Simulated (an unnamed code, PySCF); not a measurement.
Q: Find candidates with orbital gap 12 to 17 eV (ωB97X/def2-TZVPD, PySCF); atomisation energy 570 to 810 kcal/mol (CCSD(T)/CBS(cc-pVQZ,cc-pV5Z) + [CCSDT(Q) - CCSD(T)]/cc-pVDZ + core + X2C, the unnamed code); mean static polarisability 23 to 34 bohr³ (ωB97X/def2-TZVPD, PySCF).

A: Several could match; the two computed here: 

```
substance           orbital gap  atomisation energy  mean static polarisability                                                                                           conditions
------------------  -----------  ------------------  --------------------------  ---------------------------------------------------------------------------------------------------
C2H5F (SMILES CCF)     14.08 eV      721.6 kcal/mol                  29.3 bohr³  gas phase, geometry PBE-D3(BJ)/def2-TZVP; electronic, to ground-state atoms. No spin-orbit coupling
C2H6 (SMILES CC)       14.34 eV      712.9 kcal/mol                  28.4 bohr³   gas phase, geometry r2SCAN-D4/def2-TZVP; electronic, to ground-state atoms. No spin-orbit coupling
```

Stability and synthesis are not judged here.
